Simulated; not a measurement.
CdI₂ in space group P6_3mc (No. 186; Cd on 2b, I on 2a, I on 2b) under volume change, LDA (plane waves, PAW), shape and atoms relaxed at each volume.

| V (Å³/atom) | E − E(relaxed) (meV/atom) | P (GPa) | gap on the k-mesh (eV) |
|---|---|---|---|
| 30.313 | ? | ? | ? |
| 31.312 | 9.0 | 1.60 | 1.87 |
| 32.311 | 2.0 | 0.68 | 1.93 |
| 33.311 | 0.0 | 0.00 | 2.00 |
| 34.310 | ? | ? | ? |
| 35.309 | 5.4 | -0.75 | 2.11 |
| 36.308 | 10.6 | -0.87 | 2.16 |

Problem. What belongs in the gaps?

Solution. 
- 30.313, E − E(relaxed) (meV/atom): 22.6
- 30.313, P (GPa): 2.80
- 30.313, gap on the k-mesh (eV): 1.79
- 34.310, E − E(relaxed) (meV/atom): 1.6
- 34.310, P (GPa): -0.49
- 34.310, gap on the k-mesh (eV): 2.06

Problem. What does a third-order Birch–Murnaghan fit give for V₀, B₀ and B′?

Solution. V₀ = 33.32 Å³/atom, B₀ = 18.1 GPa, B′ = 11.5.

Problem. How does the gap respond to pressure near equilibrium?

Solution. dE_g/d ln V ≈ 2.0 eV, so dE_g/dP = −(dE_g/d ln V)/B₀ ≈ -110 meV/GPa (for the gap sampled on this mesh).

The workflow started from a Materials Project entry (that database holds measured and hypothetical structures alike); the Crystallography Open Database files this formula in space group No. 186, but the cells were not matched. Its standing as an ambient phase is unchecked. The cell was relaxed with LDA under the symmetry of its start; whether a distortion lowers the energy is not shown. A crystal of weakly bound layers computed without a dispersion correction: the cell and the soft elastic constants depend strongly on that. Spin–orbit coupling is left out wherever it is not named.

Potentials: the later of the program's two PAW sets.
